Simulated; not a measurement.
**Y3AlN4 and its competing phases**

These are results of DFT PBE, scalar-relativistic, plane waves, PAW, not measurements. Settings: cutoff 420 eV, Γ-centred meshes spaced at most about 0.3 Å⁻¹ (2π included), Gaussian smearing. No spin polarisation.

The zero of energy is the elements' standard structures at the same level (N₂ as a molecule); no fitted shifts are applied.

All energies are static (0 K, no zero-point motion).

The competitors are the elements and 8 reference phases of this chemical system (from databases or known types: AlN, Y2Al, Y3Al2, YAl, YAl2, YAl2N3, YAl3, YN), relaxed at the same level; other known phases may be missing.

The candidate was reached from: Y and Al ordered on rock salt sites.

```
Y Al N
1.0
     3.32640   -4.83740    0.00000
     3.32640    4.83740    0.00000
     0.00000    0.00000    3.33511
Y Al N
3 1 4
Cartesian
  1.6632 2.4187 0.0000
  0.0000 0.0000 1.6676
  1.6632 -2.4187 0.0000
  3.3264 0.0000 1.6676
  4.8190 0.0000 0.0000
  3.3264 -2.4543 1.6676
  3.3264 2.4543 1.6676
  1.8338 0.0000 0.0000
```

**Question.** Into what would it decompose?

**Answer.** Its formation energy is -1.347 eV/atom. The lowest competing mixture at this composition is this:

```json
{"phase": "AlN", "space group": "P6_3mc (No. 186)", "source": "COD", "share of atoms": "0.2500", "ΔE_f (eV/atom)": "-1.368"}
{"phase": "YN", "space group": "Fm-3m (No. 225)", "source": "textbook type", "share of atoms": "0.7500", "ΔE_f (eV/atom)": "-1.699"}
```

The mixture lies at -1.616 eV/atom, and the candidate lies 0.27 eV/atom above it. The candidate matches no cell in the subsets of the Crystallography Open Database and the Materials Project at hand. A phase this far over the hull is unlikely to be made.
